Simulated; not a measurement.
# Structure search for CdSnO2

Theory: DFT PBE, scalar-relativistic, plane waves, PAW. All cells share a 420 eV cutoff and Γ-centred k meshes spaced at most about 0.3 Å⁻¹ (about 0.25 or finer for metals, 2π included). No spin polarisation.

Energies over the elements count from the elements' standard structures at the same level (O₂ as a molecule), with no fitted energy shifts. The references include grey tin.

These are static total energies at zero pressure. Larger cells and other orderings weren't all tried, so the list isn't exhaustive. No dispersion correction is applied, so the spacing and binding between layers, chains or molecules are poorly described (P2_1/m), and this can change margins and order among such cells. Kohn–Sham gaps at this level usually fall short of measured ones.

Invented guesses were relaxed alike, and ends that match in structure were merged. ΔE counts from the first row. Coordination counts O atoms around Cd and Sn (those within 1.25 times the shortest such distance or 1.15 times the sum of covalent radii; the shortest distance is added where it is long for a bond). The ends were matched against large subsets of the Crystallography Open Database and the Materials Project, so a missing match doesn't prove that a structure is unreported.

```json
{"#": "1", "reached from": "a relaxed cell, shaken at random and relaxed again", "type and space group": "P2_1/m (No. 11)", "atoms": "8", "Å³/atom": "19.4", "coordination": "Cd 4, Sn 3", "ΔE (meV/atom)": "0", "gap on mesh (eV)": "1.12", "in databases": "no match"}
{"#": "2", "reached from": "close-packed anion layers stacked AB", "type and space group": "P-3m1 (No. 164)", "atoms": "4", "Å³/atom": "15.3", "coordination": "Cd 6, Sn 6 from 2.6 Å", "ΔE (meV/atom)": "316", "gap on mesh (eV)": "0.00", "in databases": "no match"}
{"#": "3", "reached from": "perovskite family, infinite layers", "type and space group": "P4/mmm (No. 123)", "atoms": "4", "Å³/atom": "14.7", "coordination": "Cd 8 from 2.7 Å, Sn 4", "ΔE (meV/atom)": "354", "gap on mesh (eV)": "0.00", "in databases": "no match"}
```

The lowest: Space group P2_1/m (No. 11), monoclinic, a = 5.698 Å, b = 3.511 Å, c = 7.878 Å, β = 99.3°. Cd is surrounded by 4 O at 2.14–2.29 Å; Sn has 3 O at 2.08–2.17 Å; O on its first site has 1 Cd at 2.14 Å and 2 Sn at 2.17 Å; O on its second site has 1 Sn at 2.08 Å and 3 Cd at 2.23–2.29 Å. Its energy over the elements is −1.101 eV/atom. Whether it is stable depends on the other phases of the system, which aren't compared here. An observed structure of this formula, if there is one, may be missing.

```xyz
8
Lattice="5.6978 0.0000 0.0000 0.0000 3.5110 0.0000 -1.2728 0.0000 7.7746" Properties=species:S:1:pos:R:3 pbc="T T T"
Cd    1.1106    0.8777    3.0088
Cd    3.3144    2.6332    4.7658
Sn    0.4486    0.8777    6.5264
Sn    3.9764    2.6332    1.2483
O    -0.3919    2.6332    5.5574
O     1.9872    0.8777    5.1236
O     4.8169    0.8777    2.2172
O     2.4379    2.6332    2.6510
```

The second: Space group P-3m1 (No. 164), trigonal, a = 3.408 Å, c = 6.103 Å. Cd is surrounded by 6 O at 2.41 Å and 2 Sn at 3.05 Å; Sn has 6 O at 2.57 Å and 2 Cd at 3.05 Å; O is surrounded by 3 Cd at 2.41 Å and 3 Sn at 2.57 Å. Counting O atoms around Cd and Sn, the first has Cd 4, Sn 3 and the second has Cd 6, Sn 6 from 2.6 Å. Shaken at random and relaxed again, row 2 falls into row 1, 0.32 eV/atom lower, so it is a saddle point or a shallow minimum. Cells without such a test can be saddle points. Some structure types and database cells were kept out of the candidates from the start, so a known form may be missing.
